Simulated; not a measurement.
ZnSe:
```
CELL_PARAMETERS angstrom
      3.65969     0.00000     0.00000
     -1.82985     3.16939     0.00000
      0.00000     0.00000     3.27990
ATOMIC_POSITIONS crystal
  Zn 0.00000 0.00000 0.00000
  Se 0.66667 0.33333 0.50000
```

Relaxed with PBEsol. Special points in fractions of this cell's reciprocal vectors: Γ (0.000, 0.000, 0.000); M (0.500, 0.000, 0.000); K (0.333, 0.333, 0.000); A (0.000, 0.000, 0.500); L (0.500, 0.000, 0.500); H (0.333, 0.333, 0.500).

List the band energies nearest the Fermi level at these points for PBEsol with spin–orbit coupling (plane waves, PAW).

In eV from the Fermi level; about four levels below and three above (degenerate sets whole), none deeper than 8.9 eV; points with the same levels are listed once.

| k | below | above |
|---|---|---|
| Γ | -0.57 -0.57 -0.05 -0.05 | 5.91 5.91 5.99 5.99 |
| M | -6.05 -6.05 -2.36 -2.36 | 0.58 0.58 1.70 1.70 |
| K | -5.81 -5.74 -4.75 -4.62 | 0.77 0.79 5.54 |
| A | -6.69 -6.69 -6.12 -6.12 | 0.10 0.10 0.43 0.43 |
| L | -1.26 -1.26 -0.34 -0.34 | 4.79 4.79 4.85 4.85 |
| H | -2.05 -1.89 -0.94 -0.94 | 1.21 1.27 8.22 |

Space group P-6m2. The cell is a constructed one: a structure type filled with these elements; neither database checked (COD, Materials Project) lists it. It is not the phase usual at ambient conditions (space group No. 216). The cell keeps a stress of up to 0.3 GPa. The cell was relaxed with PBEsol under the symmetry of its start; of distortions, only those at the zone centre were tested.

Potentials: the earlier of the program's two PAW sets. The files were generated under PBE; for other functionals the program regenerates the frozen cores, and for LDA and PBEsol the local potential too.
